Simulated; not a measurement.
Input:

PbF₂ (fluorite, space group No. 225), a = b = c = 5.962 Å, α = β = γ = 90.00°; the cell used has 3 atoms.

This is the PBE+D3(BJ)-relaxed structure.

Task: All from PBE+D3(BJ) in a plane-wave PAW code, unless another level is named. Give the Bader charges.

Result: Pb +1.58, F -0.79 e.

Task: And the Born charges (a third of the trace)?

Result: Pb +3.18, F -1.59 e.

Task: Give the static dielectric constant ε0 (ions relaxed, cell fixed).

Result: 29.5.

Task: Next, the electronic dielectric constant ε∞ (DFPT)?

Result: 3.31.

Space group Fm-3m (fluorite). The cell was relaxed with PBE+D3(BJ) under the symmetry of its start; phonons on a q-mesh show no instability. Spin–orbit coupling is left out wherever it is not named.

Potentials: the later of the program's two PAW sets.
